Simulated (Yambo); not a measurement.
BSE-type run in Yambo on a free-standing MoSe2 monolayer (symmetry P-6m2, slab cell 16.3 Å high), at zero momentum.

Quantum ESPRESSO step (PBE, PseudoDojo stringent norm-conserving files, scalar-relativistic):
```
&CONTROL
  calculation = 'nscf'
  pseudo_dir = './pseudo'
  outdir = './out'
/
&SYSTEM
  ibrav = 0
  nat = 3
  ntyp = 2
  ecutwfc = 104.0
  ecutrho = 416.0
  occupations = 'fixed'
  force_symmorphic = .true.
  nbnd = 64
  assume_isolated = '2D'
/
&ELECTRONS
  conv_thr = 3.0000000000000004e-09
  diago_full_acc = .true.
  diago_thr_init = 1e-08
/
ATOMIC_SPECIES
Se 78.9710 Se.upf
Mo 95.9500 Mo.upf
CELL_PARAMETERS angstrom
  3.283374242811   0.000000000000   0.000000000000
 -1.641687121406   2.843485504406   0.000000000000
  0.000000000000   0.000000000000  16.300000000000
ATOMIC_POSITIONS crystal
Se   0.333333333000   0.666666667000  -0.102762919200
Se   0.333333333000   0.666666667000   0.102762919200
Mo   0.666666666333   0.333333333667  -0.000000000000
K_POINTS automatic
18 18 1 0 0 0
```

Yambo input:
```
rim_cut
rim_w
optics
bse
bss
dipoles
em1s
RandQpts= 1000000
RandGvec= 2 Ry
CUTGeo= "slab z"
RandGvecW= 1000 mRy
FFTGvecs= 30 Ry
Chimod= "HARTREE"
BSKmod= "SEX"
BSEmod= "resonant"
BSSmod= "hs"
BSENGexx= 10 Ry
BSENGBlk= 3 Ry
% KfnQP_E
 0.698 | 1.0 | 1.0 |
%
% BSEQptR
 1 | 1 |
%
% BSEBands
 26 | 36 |
%
% BEnRange
 0.0 | 7.6 | eV
%
% BDmRange
 0.1 | 0.1 | eV
%
BEnSteps= 152
% BLongDir
 1.0 | 0.0 | 0.0 |
%
BSHayTrs= -0.02
BSSNEig= 24
WRbsWF
% BndsRnXs
 20 | 60 |
%
NGsBlkXs= 3 Ry
% LongDrXs
 1.0 | 1.0 | 0.0 |
%
```

From the report:

The dimension is k points × valence × conduction bands = 324 × 6 × 5 = 9720.
```
   [SLEPC] Approach                          : Krylov-Schur
   [SLEPC] Number of requested eigenvalues   :  24
   [SLEPC] Number of eigenvalues        [NEV]:  24
    [K] Dimension                                    :   9720
    [K] Bands                                        :   26   36
    [K] Exchange res                                 : yes
    [K] Correlation res                              : yes
    [K] W interaction is bare                        : no
    [K] RL vectors exchange                          :   565
    [K] RL vectors correlation                       :   97
    [W] Matrix size                                  :   97
    [W] Bands                                        :   20   60
    [W] Coulomb Cutoff                               : slab z
    [W] Hxc Kernel                                   : HARTREE
```

Spin-orbit coupling is not included.

Geometry relaxed with PBE+D3(BJ).
